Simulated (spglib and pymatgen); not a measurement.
# Te₂Mo in P-6m2

```cif
data_MoTe2
_chemical_formula_sum 'Te2 Mo1'
_space_group_name_H-M_alt 'P-6m2'
_space_group_IT_number 187
_space_group_name_Hall 'P -6 2'
_cell_length_a 3.56023
_cell_length_b 3.56023
_cell_length_c 17.52406
_cell_angle_alpha 90.000
_cell_angle_beta 90.000
_cell_angle_gamma 120.000
loop_
_atom_site_label
_atom_site_type_symbol
_atom_site_symmetry_multiplicity
_atom_site_Wyckoff_symbol
_atom_site_fract_x
_atom_site_fract_y
_atom_site_fract_z
_atom_site_occupancy
Te1 Te 2 h 0.33333 0.66667 0.10214 1
Mo1 Mo 1 a 0.00000 0.00000 0.00000 1
```

Decompose the zone-centre vibrations into irreducible representations and say which are IR or Raman active.

Point group -6m2, 3 atoms in the primitive cell, 9 modes. Γ = A1' + 2E' + 2A2'' + E''. Acoustic: E' + A2''. IR active: E' + A2''. Raman active: A1' + E' + E''. Silent: none. (Labels as in phonopy's character tables, standard setting.)

Coordinates from mp-1023935 of the Materials Project (computed, not measured). (spglib and pymatgen; tolerance 0.01 Å.)
